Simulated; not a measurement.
Consider the following.

LiF:
```cif
data_F2Li2
_chemical_formula_sum 'Li2 F2'
_space_group_name_H-M_alt 'P63mc'
_space_group_IT_number 186
_space_group_name_Hall 'P 6c -2c'
_cell_length_a 3.08829
_cell_length_b 3.08829
_cell_length_c 4.83562
_cell_angle_alpha 90.000
_cell_angle_beta 90.000
_cell_angle_gamma 120.000
loop_
_atom_site_label
_atom_site_type_symbol
_atom_site_symmetry_multiplicity
_atom_site_Wyckoff_symbol
_atom_site_fract_x
_atom_site_fract_y
_atom_site_fract_z
_atom_site_occupancy
Li1 Li 2 b 0.33333 0.66667 0.38124 1
F1 F 2 b 0.66667 0.33333 0.49375 1
```

This is the HSE06-relaxed structure.

### Question
All from HSE06 (plane waves, PAW), unless another level is named. Estimate the Bader charges.

### Answer
Li +0.91, F -0.91 e.

Space group P6_3mc (wurtzite). The first step of the workflow began from a Materials Project structure, measured or hypothetical; the Crystallography Open Database copy checked does not list it. It is not the phase usual at ambient conditions (space group No. 225). The cell was relaxed with HSE06 under the symmetry of its start; its stability against distortions is not shown here.

Potentials: the later of the program's two PAW sets.
